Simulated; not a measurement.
SrScO2F:
Space group P4/mmm (No. 123); a = b = 4.093 Å, c = 4.026 Å, α = β = γ = 90.00°

| atom | site | symmetry | x | y | z |
|---|---|---|---|---|---|
| Sr | 1d | 4/mmm | 0.5000 | 0.5000 | 0.5000 |
| Sc | 1a | 4/mmm | 0.0000 | 0.0000 | 0.0000 |
| O | 2f | mmm. | 0.0000 | 0.5000 | 0.0000 |
| F | 1b | 4/mmm | 0.0000 | 0.0000 | 0.5000 |

Relaxed with PBEsol.

Which orbitals make up the states near the band edges in PBEsol in a plane-wave PAW code?

Top 1 eV of the valence band: O 2p 94 %. Bottom 1 eV of the conduction band: Sc 3d 79 %, outside the projected shells 11 %. Projections are on Löwdin-orthogonalised atomic valence shells; empty p or d shells of many metals are not among them.

Tabulate the density of states.

States/eV per cell of 5 atoms, in 0.25 eV bins, energy from the valence-band maximum.

```tsv
E (eV)	total	O 2p	Sc 3d	F 2p
-7.85	0.00	0.00	0.00	0.00
-7.60	0.00	0.00	0.00	0.00
-7.35	0.00	0.00	0.00	0.00
-7.10	2.07	0.01	0.25	1.71
-6.85	1.00	0.01	0.10	0.85
-6.60	1.14	0.02	0.10	0.96
-6.35	3.10	0.12	0.27	2.58
-6.10	7.63	0.17	0.47	6.76
-5.85	8.29	0.12	0.18	7.74
-5.60	0.77	0.01	0.00	0.73
-5.35	0.00	0.00	0.00	0.00
-5.10	0.00	0.00	0.00	0.00
-4.85	0.00	0.00	0.00	0.00
-4.60	0.00	0.00	0.00	0.00
-4.35	0.00	0.00	0.00	0.00
-4.10	0.00	0.00	0.00	0.00
-3.85	0.19	0.13	0.04	0.00
-3.60	0.64	0.46	0.11	0.00
-3.35	3.00	2.20	0.52	0.01
-3.10	2.95	2.20	0.53	0.01
-2.85	2.74	2.09	0.46	0.02
-2.60	3.22	2.53	0.42	0.03
-2.35	4.82	3.91	0.50	0.07
-2.10	6.89	5.64	0.61	0.22
-1.85	8.77	7.38	0.56	0.39
-1.60	3.58	3.13	0.16	0.11
-1.35	2.13	1.93	0.06	0.01
-1.10	2.20	2.01	0.07	0.01
-0.85	3.13	2.90	0.10	0.01
-0.60	2.36	2.24	0.04	0.00
-0.35	0.93	0.90	0.00	0.00
-0.10	0.46	0.45	0.00	0.00
0.15	0.00	0.00	0.00	0.00
0.40	0.00	0.00	0.00	0.00
0.65	0.00	0.00	0.00	0.00
0.90	0.00	0.00	0.00	0.00
1.15	0.00	0.00	0.00	0.00
1.40	0.00	0.00	0.00	0.00
1.65	0.00	0.00	0.00	0.00
1.90	0.00	0.00	0.00	0.00
2.15	0.00	0.00	0.00	0.00
2.40	0.00	0.00	0.00	0.00
2.65	0.00	0.00	0.00	0.00
2.90	0.00	0.00	0.00	0.00
3.15	0.00	0.00	0.00	0.00
3.40	0.28	0.00	0.21	0.00
3.65	1.14	0.02	0.92	0.01
3.90	1.91	0.05	1.53	0.03
4.15	2.68	0.10	2.05	0.06
4.40	3.95	0.15	2.77	0.15
4.65	4.13	0.22	2.34	0.10
4.90	3.65	0.25	1.85	0.05
5.15	4.50	0.45	2.49	0.05
5.40	5.20	0.56	2.73	0.06
5.65	4.46	0.39	1.75	0.07
5.90	3.37	0.24	0.84	0.06
6.15	4.31	0.23	0.85	0.06
6.40	4.32	0.22	0.99	0.05
6.65	4.53	0.17	1.37	0.04
6.90	5.14	0.18	1.26	0.04
7.15	6.73	0.26	1.43	0.08
```

The start of the workflow was typed in or built on a structure type; neither database checked (COD, Materials Project) lists it. Its standing as an ambient phase is unchecked. The PBEsol relaxation kept the symmetry of its start. At this level the phase is dynamically unstable (imaginary phonons). No spin polarisation was allowed. The volume moved by -17 % from the start of the relaxation. Scalar-relativistic: spin–orbit coupling is off unless named, which matters more the heavier the elements.

Potentials: the earlier of the program's two PAW sets. The files were generated under PBE; for other functionals the program regenerates the frozen cores, and for LDA and PBEsol the local potential too.
